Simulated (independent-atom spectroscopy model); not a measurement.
## Electron backscattering and penetration of CsAuCl₄

Material: CsAuCl₄, density 4.015 g/cm³ (from a DFT-relaxed cell). Monte Carlo simulation with 6000 electron tracks, free-atom Dirac elastic cross sections and the Joy-Luo stopping power; no straggling, secondaries or channelling.

Input settings:

```yaml
task: "sem"
elements: ["Cs", "Au", "Cl"]
counts: [1, 1, 4]
density: 4.015   # g/cm^3
beam_energy: [3, 10, 15]   # keV
tilt: 0   # deg
```

Beam tilt 0° from the normal.

```
beam (keV)  backscatter coefficient  mean exit energy / beam energy  depth holding 99 % of tracks (nm)  median deposition depth (nm)  radius holding 90 % of exits (nm)
         3                     0.36                            0.71                                130                            39                                 64
        10                     0.37                            0.74                                800                           240                                400
        15                     0.39                            0.74                               1500                           450                                800
```

Run: 1.1 s of CPU time on 1 thread of Intel(R) Xeon(R) Processor @ 2.60GHz (shared host), peak memory 0.87 GiB.
